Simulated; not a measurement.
A relaxed structure of Be. Space group P6₃/mmc (No. 194), hcp (Mg type). Calculation: PBE (plane waves to 420 eV, PAW, scalar-relativistic).

```cif
data_Be2
_chemical_formula_sum 'Be2'
_space_group_name_H-M_alt 'P63/mmc'
_space_group_IT_number 194
_space_group_name_Hall '-P 6c 2c'
_cell_length_a 2.26449
_cell_length_b 2.26449
_cell_length_c 3.56089
_cell_angle_alpha 90.000
_cell_angle_beta 90.000
_cell_angle_gamma 120.000
loop_
_atom_site_label
_atom_site_type_symbol
_atom_site_symmetry_multiplicity
_atom_site_Wyckoff_symbol
_atom_site_fract_x
_atom_site_fract_y
_atom_site_fract_z
_atom_site_occupancy
Be1 Be 2 d 0.66667 0.33333 0.25000 1
```

```yaml
volume_per_atom: 7.91 Å³
band_gap: zero (metallic)
Density of states at the Fermi level: about 0.038 states/eV/atom (0.05 eV Fermi–Dirac broadening, 23×23×13 k-mesh)
shortest_distances: Be–Be 2.21 Å
k-mesh: 23×23×13
```

No spin polarisation in the result.

The run could not lose the symmetry of its start; a randomly shaken copy of 4 atoms returns to this structure.
